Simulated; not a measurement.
SrGa₄ in space group I4/mmm (No. 139; Sr on 2a, Ga on 4e, Ga on 4d) at seven volumes, plane-wave PAW PBEsol, shape and atoms relaxed at each. One row is withheld.

```json
[
 {"V (Å³/atom)": "18.702", "P (GPa)": "6.68"},
 {"V (Å³/atom)": "19.319", "P (GPa)": "4.05"},
 {"V (Å³/atom)": "19.935", "P (GPa)": "1.84"},
 {"V (Å³/atom)": "20.552", "P (GPa)": "0.00"},
 {"V (Å³/atom)": "21.169", "P (GPa)": "-1.54"},
 {"V (Å³/atom)": "21.785", "P (GPa)": "-2.80"},
 {"V (Å³/atom)": "22.402", "P (GPa)": "?"}
]
```

Fit the shown pressures and predict the withheld one.

Third-order Birch–Murnaghan: P = (3/2)B₀(x^(7/2) − x^(5/2))[1 + (3/4)(B′ − 4)(x − 1)] with x = (V₀/V)^(2/3). Least squares on the six rows gives V₀ = 20.553 Å³/atom, B₀ = 55.82 GPa, B′ = 5.04. At V = 22.402, x = 0.9442 and P = -3.87 GPa. The run itself gave -3.88 GPa.

The workflow started from an entry of the Crystallography Open Database (COD). Its standing as an ambient phase is unchecked. The PBEsol relaxation kept the symmetry of its start; its stability against distortions is not shown here.

Potentials: the later of the program's two PAW sets.
